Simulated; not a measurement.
## Property card for CoGe

CoGe:
```yaml
crystal:
  lattice:
    - [4.57981, 0.00000, 0.00000]
    - [0.00000, 4.57981, 0.00000]
    - [0.00000, 0.00000, 4.57981]
  atoms:
    - { symbol: Co, position: [0.13639, 0.13639, 0.13639] }
    - { symbol: Co, position: [0.36361, 0.86361, 0.63639] }
    - { symbol: Co, position: [0.63639, 0.36361, 0.86361] }
    - { symbol: Co, position: [0.86361, 0.63639, 0.36361] }
    - { symbol: Ge, position: [0.83961, 0.83961, 0.83961] }
    - { symbol: Ge, position: [0.66039, 0.16039, 0.33961] }
    - { symbol: Ge, position: [0.33961, 0.66039, 0.16039] }
    - { symbol: Ge, position: [0.16039, 0.33961, 0.66039] }
```

Space group P2_13 (No. 198); conventional cell a = b = c = 4.5798 Å, α = β = γ = 90.00°.

Method: r²SCAN in a plane-wave PAW code. Structure relaxed to zero pressure with the same functional. Other levels are named where they apply.

**Cell and energy**

```
Property                                                       Result
-----------------------------------------------------  --------------
Volume per atom                                              12.01 Å³
Density                                                    9.10 g/cm³
Formation energy from the elements (no fitted shifts)  -0.021 eV/atom
```

**Electronic structure**

```
Property                                                                     Value
------------------------------------  --------------------------------------------
Electronic character                                             metallic (no gap)
Density of states at the Fermi level  0.22 states/eV per atom (mean over ±0.08 eV)
Gap with spin–orbit coupling                                       none (metallic)
```

**Mechanics**

```
Property                             Result
----------------------------------  -------
Bulk modulus (Birch–Murnaghan fit)  168 GPa
Pressure derivative B′                  6.7
```

**Charges**

```
Quantity                     Result
-------------  --------------------
Bader charges  Co -0.11, Ge +0.11 e
```

The first step of the workflow began from a Materials Project structure, measured or hypothetical; the Crystallography Open Database copy checked does not list it. Its standing as an ambient phase is unchecked. The cell was relaxed with r²SCAN under the symmetry of its start; whether a distortion lowers the energy is not shown. The run is not spin-polarised. The references are the lowest solids computed at this level, not always the standard phases. Scalar-relativistic: spin–orbit coupling is off unless named, which matters more the heavier the elements.

Potentials: the later of the program's two PAW sets.
